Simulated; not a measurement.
Q: Each is relaxed and computed with DFT-r²SCAN with PAW potentials. Which is the only one with a gap?
(A) LiCoAs, P4/nmm (Li on 2c, Co on 2a, As on 2c)
(B) BaCo2Ge2, I4/mmm (Ba on 2a, Co on 4d, Ge on 4e)
(C) CoLi4Nb6O18, P3 (Pearson symbol hP29)
(D) SrCo2Si2, I4/mmm (Sr on 2a, Co on 4d, Si on 4e)

A: C, CoLi4Nb6O18, P3 (Pearson symbol hP29). CoLi4Nb6O18: gap 1.53 eV (indirect); LiCoAs: metal; SrCo2Si2: metal; BaCo2Ge2: metal. Spin orders computed, not proven ground states: CoLi4Nb6O18, P3 (Pearson symbol hP29) ferromagnetic. Typed or built starts, not in the databases checked: CoLi4Nb6O18, P3 (Pearson symbol hP29). Standing as an ambient phase not checked: LiCoAs, P4/nmm (Li on 2c, Co on 2a, As on 2c); SrCo2Si2, I4/mmm (Sr on 2a, Co on 4d, Si on 4e); BaCo2Ge2, I4/mmm (Ba on 2a, Co on 4d, Ge on 4e). All cells were relaxed under the symmetry of their starts (and spin orders); stability against distortions was not tested throughout. Rows with no word on spin ran without spin polarisation. No Hubbard U is applied. Scalar-relativistic: spin–orbit coupling is off unless named, which matters more the heavier the elements.

Potentials: the later of the program's two PAW sets.
